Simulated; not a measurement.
YHSe (space group P-6m2)

```
YHSe
1.0
    3.76373     0.00000     0.00000
   -1.88186     3.25948     0.00000
    0.00000     0.00000     3.81456
Y H Se
1 1 1
Direct
  0.00000   0.00000   0.00000
  0.33333   0.66667   0.00000
  0.66667   0.33333   0.50000
```

The slice is a (1 -1 0 0) plane (indices of the conventional cell) through the point (0.667, 0.333, 0.500) (fractional), spanned by u = [110] and v = [001] in vectors of this cell: u (3.76 Å) and v (3.81 Å, at 90° to u). It covers one period; positions are fractions (u, v).

The numbers are results of LDA (plane waves to 420 eV, PAW, scalar-relativistic), not measurements. k mesh 10×10×9. These are valence fields of a PAW run, semicore shells included where kept as valence: close to a nucleus they are smooth pseudo fields. This structure of YHSe comes from the Materials Project and wasn't matched to a measured cell, so whether it has been observed is unchecked. YHSe is run without spin polarisation. YHSe was relaxed with its symmetry unable to fall.

Three fields on this plane, each scaled to ten steps between its own extremes (0 low, 9 high; the total valence density on a logarithmic scale, the potential cut 8 eV below its top; x marks points blanked near nuclei; v = 0 in the bottom row):

Map A
```
|xxxxxxxx97643210001234679xxxxxxx|
|xxxxxxxx97643210001234679xxxxxxx|
|xxxxxxxx87543100000134578xxxxxxx|
|xxxxxxx9865421000001245689xxxxxx|
|xxxxxx987653210000012356789xxxxx|
|xxxxx98765432100000123456789xxxx|
|xxx998765432210000012234567899xx|
|99988765543221110111223455678899|
|87776654433221111111223344566777|
|66655543332222222222222333455566|
|55444333222233334333322223334445|
|33333222222334455544332222223333|
|22222111122345556555432211112222|
|11111111123345666665433211111111|
|00000001123456677766543211000000|
|00000000123456677766543210000000|
|00000001123456677766543211000000|
|11111111123345666665433211111111|
|22222111122345556555432211112222|
|33333222222334455544332222223333|
|55444333222233334333322223334445|
|66655543332222222222222333455566|
|87776654433221111111223344566777|
|99988765543221110111223455678899|
|xxx998765432210000012234567899xx|
|xxxxx98765432100000123456789xxxx|
|xxxxxx987653210000012356789xxxxx|
|xxxxxxx9865421000001245689xxxxxx|
|xxxxxxxx87543100000134578xxxxxxx|
|xxxxxxxx97643210001234679xxxxxxx|
|xxxxxxxx97643210001234679xxxxxxx|
|xxxxxxxx98643210001234689xxxxxxx|
```

Map B
```
|xxxxxxxx00478999999987400xxxxxxx|
|xxxxxxxx01578999999987510xxxxxxx|
|xxxxxxxx02578899999887520xxxxxxx|
|xxxxxxx0036788888888876300xxxxxx|
|xxxxxx002467788888887764200xxxxx|
|xxxxx00135677777777777653100xxxx|
|xxx000135666666666666666531000xx|
|00000235566665555555666655320000|
|00123456665554433344555666543210|
|44455666655443222223445566665544|
|66666666654322100012234566666666|
|77777766543210000000123456677777|
|88887766543100000000013456677888|
|88887765532100000000012355677888|
|88887765432000000000002345677888|
|88887765432000000000002345677888|
|88887765432000000000002345677888|
|88887765532100000000012355677888|
|88887766543100000000013456677888|
|77777766543210000000123456677777|
|66666666654322100012234566666666|
|44455666655443222223445566665544|
|00123456665554433344555666543210|
|00000235566665555555666655320000|
|xxx000135666666666666666531000xx|
|xxxxx00135677777777777653100xxxx|
|xxxxxx002467788888887764200xxxxx|
|xxxxxxx0036788888888876300xxxxxx|
|xxxxxxxx02578899999887520xxxxxxx|
|xxxxxxxx01578999999987510xxxxxxx|
|xxxxxxxx00478999999987400xxxxxxx|
|xxxxxxxx00478999999987400xxxxxxx|
```

Map C
```
|xxxxxxxx99986421012468999xxxxxxx|
|xxxxxxxx99986321012368999xxxxxxx|
|xxxxxxxx99875310001357899xxxxxxx|
|xxxxxxx9998742100012478999xxxxxx|
|xxxxxx999875310000013578999xxxxx|
|xxxxx99998642100000124689999xxxx|
|xxx999998642100000001246899999xx|
|99999988653100000000013568899999|
|99999876431000000000001346789999|
|88888764311000000000001134678888|
|77776542110000000000000112456777|
|66554321000000111110000001234556|
|44332110000001111111000000112334|
|22211100000011122211100000011122|
|11110000000011222221100000000111|
|11100000000011222221100000000011|
|11110000000011222221100000000111|
|22211100000011122211100000011122|
|44332110000001111111000000112334|
|66554321000000111110000001234556|
|77776542110000000000000112456777|
|88888764311000000000001134678888|
|99999876431000000000001346789999|
|99999988653100000000013568899999|
|xxx999998642100000001246899999xx|
|xxxxx99998642100000124689999xxxx|
|xxxxxx999875310000013578999xxxxx|
|xxxxxxx9998742100012478999xxxxxx|
|xxxxxxxx99875310001357899xxxxxxx|
|xxxxxxxx99986321012368999xxxxxxx|
|xxxxxxxx99986421012468999xxxxxxx|
|xxxxxxxx99986421012468999xxxxxxx|
```

Question: Assign the maps to these fields: electron localisation function (ELF); valence electron density; electrostatic potential energy of an electron, from the cell's mean.

Answer: A is the valence electron density; B is the electrostatic potential energy of an electron, from the cell's mean; C is the electron localisation function (ELF).
